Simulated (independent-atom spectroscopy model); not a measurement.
# RbLuS₂: electron backscattering and penetration

Material: RbLuS₂, density 5.133 g/cm³ (from a cell in the Crystallography Open Database). Monte Carlo simulation with 6000 electron tracks, free-atom Dirac elastic cross sections and the Joy-Luo stopping power; no straggling, secondaries or channelling.

Beam tilt 60° from the normal.

```
beam (keV)  backscatter coefficient  mean exit energy / beam energy  depth holding 99 % of tracks (nm)  median deposition depth (nm)  radius holding 90 % of exits (nm)
         7                     0.54                            0.78                                320                            78                                190
        20                     0.57                            0.80                               1700                           430                                980
        30                     0.56                            0.81                               3300                           870                               1900
```

Run: 1.6 s of CPU time on 1 thread of Intel(R) Xeon(R) Processor @ 2.60GHz (shared host), peak memory 0.87 GiB.
